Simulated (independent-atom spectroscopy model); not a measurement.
**Ion backscattering of NaYbGeO₄**

Material: NaYbGeO₄, density 5.379 g/cm³ (from a DFT-relaxed cell). Simulated ion backscattering from a thin film (Rutherford cross sections with L'Ecuyer screening, mean atomic weights, no energy loss or resonances); ideal resolution, and atoms about as light as the ion give no peak.

Input settings:

```yaml
task: "rbs"
elements: ["Na", "Yb", "Ge", "O"]
counts: [1, 1, 1, 4]
density: 5.379   # g/cm^3
ion: "He"
ion_energy: 2.0   # MeV
scattering_angle: 170   # deg
```

Conditions: 2 MeV ⁴He ions, scattering angle 170°.

```
energy (keV)  assignment  relative intensity  kinematic factor  cross section (b/sr)
         725           O                 4.7            0.3625                0.0741
         995          Na                 2.4            0.4974                 0.150
        1607          Ge                21.0            0.8033                  1.33
        1825          Yb               100.0            0.9123                  6.35
```
